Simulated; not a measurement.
The relaxed structure here is a generated cell of Hf: the first start was made by placing the elements on the sites of a structure type, and the end was not matched to a known phase here, so it may be hypothetical. Known forms of Hf include space group No. 194.

The end point of a relaxation of Hf. Space group Fm-3m (No. 225), fcc (Cu type). Level of theory: r2SCAN (plane waves to 500 eV, PAW, scalar-relativistic).

```cif
data_Hf4
_chemical_formula_sum 'Hf4'
_space_group_name_H-M_alt 'Fm-3m'
_space_group_IT_number 225
_space_group_name_Hall '-F 4 2 3'
_cell_length_a 4.47732
_cell_length_b 4.47732
_cell_length_c 4.47732
_cell_angle_alpha 90.000
_cell_angle_beta 90.000
_cell_angle_gamma 90.000
loop_
_atom_site_label
_atom_site_type_symbol
_atom_site_symmetry_multiplicity
_atom_site_Wyckoff_symbol
_atom_site_fract_x
_atom_site_fract_y
_atom_site_fract_z
_atom_site_occupancy
Hf1 Hf 4 a 0.00000 0.00000 0.00000 1
```
(The calculation used a cell of 1 atom; values per cell refer to that cell.)

- Volume per atom: 22.44 Å³
- Density: 13.21 g/cm³
- Band gap: no gap (metallic)
- Density of states at the Fermi level: about 1.3 states/eV/atom (0.05 eV Fermi–Dirac broadening, 18×18×18 k-mesh)
- Shortest distances: Hf–Hf 3.17 Å
- k-mesh: 18×18×18

Band energies at high-symmetry points (eV from the Fermi level; labels of this space group; no spin-orbit coupling), from −5 eV up to 4.3 eV:

```csv
point,energies
Γ,1.58 1.58 1.58
X,-3.32 -2.18 2.47
U,-2.24 -1.51 0.80
K,-2.24 -1.51 0.80
L,-3.74 0.39 1.39 1.39
W,-1.84 -0.43 -0.43 2.81
```

No spin polarisation in the result.

It was reached from a disturbed copy of a P6/mmm (No. 191) cell, against which it lies -1.79 eV/atom.
